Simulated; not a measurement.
## CuPt-type PaTe

Computed with an electronic-structure code (plane waves, PAW, 420 eV cutoff): LDA, scalar-relativistic, collinear spin, 10×10×10 k-mesh, Gaussian smearing of 0.05 eV. The datasets are the program's generated set soft_2.

```cif
data_structure
_symmetry_space_group_name_H-M 'P 1'
_symmetry_Int_Tables_number 1
_cell_length_a 4.6008
_cell_length_b 4.6008
_cell_length_c 4.6008
_cell_angle_alpha 50.602
_cell_angle_beta 50.602
_cell_angle_gamma 50.602
_cell_volume 53.59
loop_
_atom_site_label
_atom_site_type_symbol
_atom_site_fract_x
_atom_site_fract_y
_atom_site_fract_z
_atom_site_occupancy
Pa1 Pa 0.50000 0.50000 0.50000 1
Te1 Te 0.00000 0.00000 0.00000 1
```

This is a trial structure: such lanthanide and actinide compounds mostly take the rock-salt structure.

Magnetic state: non-magnetic, site spin moments none.

**Question.** Which orbitals carry the states at the Fermi level, and how many states are there?

**Answer.** Within 0.1 eV of it: Pa 5f 83 %, Pa 6d 14 % (shares among the projected shells). The Fermi level sits on a steep edge: the density of states is 3.1, 4.0 and 5.7 states/eV per cell at −0.1, 0 and +0.1 eV.

Density of states (tetrahedra, averaged over 0.3 eV; states/eV per cell of 2 atoms; energy in eV from the Fermi level; projections on Löwdin-orthogonalised atomic orbitals, summed over sites):

| E | total | Pa 5f up | Pa 5f down | Te 5p | Pa 6d up | Pa 6d down |
| --- | --- | --- | --- | --- | --- | --- |
| -6.70 | 0.0 | 0.0 | 0.0 | 0.0 | 0.0 | 0.0 |
| -6.40 | 0.2 | 0.0 | 0.0 | 0.1 | 0.0 | 0.0 |
| -6.10 | 0.5 | 0.0 | 0.0 | 0.3 | 0.1 | 0.1 |
| -5.80 | 1.0 | 0.0 | 0.0 | 0.5 | 0.1 | 0.1 |
| -5.50 | 1.3 | 0.0 | 0.0 | 0.7 | 0.2 | 0.2 |
| -5.20 | 1.6 | 0.0 | 0.0 | 0.8 | 0.2 | 0.2 |
| -4.90 | 1.8 | 0.0 | 0.0 | 1.0 | 0.3 | 0.3 |
| -4.60 | 1.5 | 0.0 | 0.0 | 0.9 | 0.2 | 0.2 |
| -4.30 | 1.4 | 0.0 | 0.0 | 0.9 | 0.2 | 0.2 |
| -4.00 | 2.3 | 0.1 | 0.1 | 1.4 | 0.3 | 0.3 |
| -3.70 | 3.0 | 0.1 | 0.1 | 1.8 | 0.4 | 0.4 |
| -3.40 | 2.9 | 0.1 | 0.1 | 1.7 | 0.4 | 0.4 |
| -3.10 | 1.5 | 0.1 | 0.1 | 0.9 | 0.2 | 0.2 |
| -2.80 | 0.9 | 0.1 | 0.1 | 0.5 | 0.1 | 0.1 |
| -2.50 | 0.2 | 0.0 | 0.0 | 0.1 | 0.0 | 0.0 |
| -2.20 | 0.2 | 0.0 | 0.0 | 0.0 | 0.1 | 0.1 |
| -1.90 | 0.4 | 0.0 | 0.0 | 0.0 | 0.1 | 0.1 |
| -1.60 | 0.8 | 0.1 | 0.1 | 0.1 | 0.3 | 0.3 |
| -1.30 | 1.0 | 0.1 | 0.1 | 0.1 | 0.3 | 0.3 |
| -1.00 | 1.2 | 0.2 | 0.2 | 0.1 | 0.3 | 0.3 |
| -0.70 | 1.8 | 0.5 | 0.5 | 0.1 | 0.4 | 0.4 |
| -0.40 | 2.2 | 0.7 | 0.7 | 0.0 | 0.3 | 0.3 |
| -0.10 | 3.2 | 1.2 | 1.2 | 0.0 | 0.3 | 0.3 |
| 0.20 | 9.8 | 4.3 | 4.3 | 0.0 | 0.5 | 0.5 |
| 0.50 | 9.1 | 4.2 | 4.2 | 0.1 | 0.3 | 0.3 |
| 0.80 | 15.1 | 7.1 | 7.1 | 0.1 | 0.4 | 0.4 |
| 1.10 | 3.9 | 1.4 | 1.4 | 0.1 | 0.4 | 0.4 |
| 1.40 | 3.4 | 0.8 | 0.8 | 0.2 | 0.8 | 0.8 |
| 1.70 | 2.4 | 0.4 | 0.4 | 0.1 | 0.6 | 0.6 |
| 2.00 | 2.6 | 0.4 | 0.4 | 0.2 | 0.7 | 0.7 |
| 2.30 | 2.5 | 0.3 | 0.3 | 0.3 | 0.6 | 0.6 |
| 2.60 | 2.4 | 0.2 | 0.2 | 0.3 | 0.6 | 0.6 |
| 2.90 | 1.7 | 0.1 | 0.1 | 0.2 | 0.4 | 0.4 |
| 3.20 | 1.6 | 0.1 | 0.1 | 0.2 | 0.4 | 0.4 |
| 3.50 | 1.6 | 0.1 | 0.1 | 0.2 | 0.4 | 0.4 |
| 3.80 | 1.9 | 0.1 | 0.1 | 0.3 | 0.5 | 0.5 |
| 4.10 | 2.4 | 0.1 | 0.1 | 0.3 | 0.7 | 0.7 |

The calculation's cell holds 29 valence electrons, an odd number. Without magnetic order each band takes two, so one stays part-filled and the crystal must be a metal. (Only strong correlation, outside this picture, could make a Mott insulator of it.)

Scalar-relativistic only: spin–orbit splittings of the heavy atoms' levels are missing. The run wasn't fully tested for a lower electronic state. The starting moments died out; a magnetic state reached from other starts isn't excluded.

Cost: the run behind this (2 atoms in its input, 2 SCF iterations) took 16 s of wall time on 4 threads (processor not recorded). Launch command: `dft run input.yaml --threads 4 --pin off --max-ram 4096MiB --backend cpu --events-out ev --progress --plain --runs-dir out`. The program was a development build.
